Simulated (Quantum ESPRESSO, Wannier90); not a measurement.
Wannier functions of WS₂ monolayer

```xyz
3
Lattice="3.1842 0.0000 0.0000 -1.5921 2.7576 0.0000 0.0000 0.0000 17.1200" Properties=species:S:1:pos:R:3 pbc="T T F"
W     -1.5921     0.9192     0.0000
S      1.5921    -0.9192    -1.5600
S      1.5921    -0.9192     1.5600
```

Cell from Materials Project (mp-224), symmetrised, no further relaxation. Level: PBEsol, no spin polarisation, no spin-orbit coupling; pw.x of Quantum ESPRESSO at 60 Ry with PseudoDojo potentials, 12×12×1 k-points, Wannier90. Density: 12×12×1 mesh, cold smearing 0.01 Ry. The layer is cut from the bulk entry, unrelaxed, and repeats every 17.1 Å along c. Spin-orbit coupling is left out although heavy elements are present.

Valence charges of the files: W 14, S 6. 27 bands were computed.

Isolated groups of bands, relative to the valence-band maximum (bands from 14 on overlap up to the last one computed):

```tsv
bands	from (eV)	to (eV)	filling	weight on atomic waves
1	-73.99	-73.97	filled	W 5s 97 %
2–4	-38.40	-38.07	filled	W 5p 98 %
5–6	-14.76	-12.18	filled	S 3s 77 %, W 5d 11 %, W 6s 8 %
7–13	-6.51	0.00	filled	S 3p 60 %, W 5d 32 %
```

Wanted is a model with the orbitals W d, S p, without the filled groups that are mainly made of other shells (semicore states, and anion s where it isn't named); all higher bands stay in for disentanglement.

Q: Give num_wann, exclude_bands and num_bands, and the number of electrons that the model holds.

A: Electrons: 1×14 + 2×6 = 26, which fill 13 bands.
num_wann = 1×5 + 2×3 = 11.
exclude_bands = 1-6, 6 bands, so num_bands = 27 − 6 = 21.
The model holds 26 − 2×6 = 14 electrons. With the window frozen to 3.27 eV it follows pw.x to 0.7 meV rms (states up to 2.8 eV relative to the valence-band maximum).
